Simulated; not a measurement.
A slice through Al3Pt2 (space group P-3m1). The slice is one period of a (1 -1 0 0) plane (indices of the conventional cell) through atoms, with edges u (4.20 Å) and v (5.18 Å, at 90° to u); positions are given as fractions (u, v).

These are PBEsol (plane waves to 420 eV, PAW, scalar-relativistic) values and carry that method's errors. k mesh 13×13×9. Inside the PAW spheres the values are not all-electron values, and peaks at nuclei hang on which shells count as valence. Al3Pt2 is run without spin polarisation. Al3Pt2 was relaxed with its symmetry unable to fall. Spin-orbit coupling is left out, though Pt is heavy. This structure of Al3Pt2 comes from the Materials Project and wasn't matched to a measured cell, so whether it has been observed is unchecked.

```
|   ..:::........:::..  |
|  ..:::..........:::.. |
|..::::............::::.|
|::::::............:::::|
|---::::..........::::--|
|----:::..........:::---|
|==---:::........:::---=|
|+===--:::......:::--===|
|**++=--::......::--=++*|
|%##*+=-:::....:::-=+*##|
|@@%#*=--:::..:::--=*#%@|
|@@@%*+=-::::::::-=+*%@@|
|@@@%#+=-::::::::-=+#%@@|
|@@@%#+=-::::::::-=+#%@@|
|@@@%*+=-::::::::-=+*%@@|
|@@%#*=--::::::::--=*#%@|
|%##*+=--::::::::--=+*##|
|**+==--:::----:::--==+*|
|===---:::------:::---==|
|----::::--------::::---|
|---:::::--------:::::--|
|::::::::--------:::::::|
|::::::::--------:::::::|
|::::::::--------:::::::|
|...::::::------::::::..|
|  ..::::::::::::::::.. |
|   .::::::::::::::::.  |
|   ..::::::::::::::..  |
```
Scale: ten equal steps from -1.24 (start of ' ') to 1.08 (end of '@'), in the order ' .:-=+*#%@'. Values: log₁₀ of the valence density in e/Å³. The map has 23 points along u (one character each, u = 0 at the left) and 28 along v (v = 0 in the bottom row). The scale is logarithmic, as a density can span decades between atoms and voids.

Problem. Where are the atoms on this slice, and which are they?

Solution. Al at (0.00, 0.00); Pt at (0.00, 0.52).
